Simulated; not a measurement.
## Energy ranking of Y2Se structures

Method: DFT PBE, scalar-relativistic, plane waves, PAW. All cells share a 420 eV cutoff and Γ-centred k meshes spaced at most about 0.3 Å⁻¹ (about 0.25 or finer for metals, 2π included). No spin polarisation.

Energies over the elements count from the elements' standard structures at the same level, with no fitted energy shifts.

Temperature and zero-point effects are left out. Only the structures computed here compete, so a lower one can exist. The reference form of Se is held partly by dispersion forces, which this level lacks.

Invented guesses were relaxed alike, and ends that match in structure were merged. ΔE counts from the first row. Coordination counts Se atoms around Y (those within 1.25 times the shortest such distance or 1.15 times the sum of covalent radii; the shortest distance is added where it is long for a bond; a slash parts the counts of unlike sites). The ends were matched against large subsets of the Crystallography Open Database and the Materials Project, so a missing match doesn't prove that a structure is unreported.

```json
{"#": "1", "reached from": "NiO2 type (C2/m), changed on relaxing", "type and space group": "anti-cadmium chloride, R-3m (No. 166)", "atoms": "3", "Å³/atom": "28.0", "coordination": "Y 3", "ΔE (meV/atom)": "0", "gap on mesh (eV)": "0.00", "in databases": "no match"}
{"#": "2", "reached from": "Fe2Si type (P4/mmm)", "type and space group": "P4/mmm (No. 123)", "atoms": "6", "Å³/atom": "26.3", "coordination": "Y 2 from 4.5 Å/4/8", "ΔE (meV/atom)": "169", "gap on mesh (eV)": "0.00", "in databases": "no match"}
{"#": "3", "reached from": "Ca2Bi type (I4/mmm)", "type and space group": "I4/mmm (No. 139)", "atoms": "6", "Å³/atom": "24.3", "coordination": "Y 4/5", "ΔE (meV/atom)": "184", "gap on mesh (eV)": "0.00", "in databases": "no match"}
```

The lowest: Space group R-3m (No. 166), trigonal, a = 3.898 Å, c = 19.184 Å. Y has 3 Se at 2.84 Å, 9 Y at 3.69–3.90 Å and 3 Y at 4.13 Å; Se is surrounded by 6 Y at 2.84 Å. Its energy over the elements is −1.13 eV/atom. A negative formation energy is needed for stability but isn't enough: competing phases decide. An observed structure of this formula, if there is one, may be missing.

```cif
data_structure
_symmetry_space_group_name_H-M 'P 1'
_symmetry_Int_Tables_number 1
_cell_length_a 6.7791
_cell_length_b 6.7791
_cell_length_c 6.7791
_cell_angle_alpha 33.416
_cell_angle_beta 33.416
_cell_angle_gamma 33.416
_cell_volume 84.14
loop_
_atom_site_label
_atom_site_type_symbol
_atom_site_fract_x
_atom_site_fract_y
_atom_site_fract_z
_atom_site_occupancy
Y1 Y 0.75705 0.75705 0.75705 1
Y2 Y 0.24295 0.24295 0.24295 1
Se1 Se 0.00000 0.00000 0.00000 1
```

The second: Space group P4/mmm (No. 123), tetragonal, a = 3.549 Å, c = 12.512 Å. Y on a site of symmetry 4mm is surrounded by 4 Se at 3.15 Å and 9 Y at 3.55–3.65 Å; Y on a site of symmetry 4/mmm has 8 Se at 3.06 Å and 6 Y at 3.55–3.65 Å; Y on a second site of symmetry 4/mmm has 12 Y at 3.55–3.62 Å; Se is surrounded by 8 Y at 3.06–3.15 Å and 5 Se at 3.51–3.55 Å. Counting Se atoms around Y, the first has Y 3 and the second has Y 2 from 4.5 Å/4/8. Cells relaxed within their symmetry can be saddle points. Some structure types and database cells were kept out of the candidates from the start, so a known form may be missing.
